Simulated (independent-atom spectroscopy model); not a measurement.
# Microprobe k-ratios of NbCo₂

Material: NbCo₂, density 9.008 g/cm³ (from a cell in the Crystallography Open Database). Simulated microprobe data: single-scattering Monte Carlo (8000 tracks, Dirac elastic cross sections, Joy-Luo stopping), k-ratios against notional pure-element standards, absorption on the way out, no fluorescence or Coster-Kronig feeding. H to Be give no line.

Beam 20 keV at normal incidence, take-off angle 40°.

```tsv
line	mass share (%)	k-ratio	k / mass fraction	escaping fraction	mean depth (nm)
Nb Lα	44.1	0.367	0.83	0.64	310
Co Kα	55.9	0.564	1.01	0.96	250
```

Run: 1.0 s of CPU time on 1 thread of Intel(R) Xeon(R) Processor @ 2.60GHz (shared host), peak memory 0.87 GiB. The time includes the standards where they had not yet been cached.
